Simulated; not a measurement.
AlN (rock salt, Fm-3m), plane-wave PAW PBE. The conduction-band minimum lies at X, with 3 equivalent valleys. Second derivatives d²E/dk² of the lowest band at one valley (eV·Å²), along Cartesian directions:

```csv
direction,d²E/dk²
[100],13.22
[010],22.98
[001],22.98
[110],18.10
[101],18.10
[011],22.93
```

Find the principal effective masses, the density-of-states mass and the conductivity mass.

Off-diagonal terms follow from H_xy = H[110] − (H_xx + H_yy)/2, and m*/mₑ = 7.620 eV·Å² over each eigenvalue: 0.33, 0.33, 0.58. One valley's DOS mass (m₁m₂m₃)^(1/3) = 0.40, conductivity mass 3/(Σ 1/mᵢ) = 0.39 mₑ.

What effective density of states Nc follows at 300 K for parabolic valleys?

Nc = 2.509e19 × 3 × (0.40)^(3/2) ≈ 1.9e19 cm⁻³.

With the computed static dielectric constant 19.8 (mean of the diagonal), estimate a hydrogenic donor's binding energy and radius.

E = 13.606 eV × 0.39/19.8² ≈ 14 meV; a = 0.529 Å × ε/m* ≈ 27 Å. Semilocal masses tend to be too small where the gap is.

With ε∞ = 5.19 and ω_LO = 860 cm⁻¹, what Fröhlich coupling constant follows?

α = (1/ε∞ − 1/ε0) √(m* × 13.606 eV/ħω_LO) = 1.0.

This is a known high-pressure phase of the composition, computed here at zero pressure and temperature. Symmetry was held in the PBE relaxation; phonons on a q-mesh show no instability.

Potentials: the later of the program's two PAW sets.
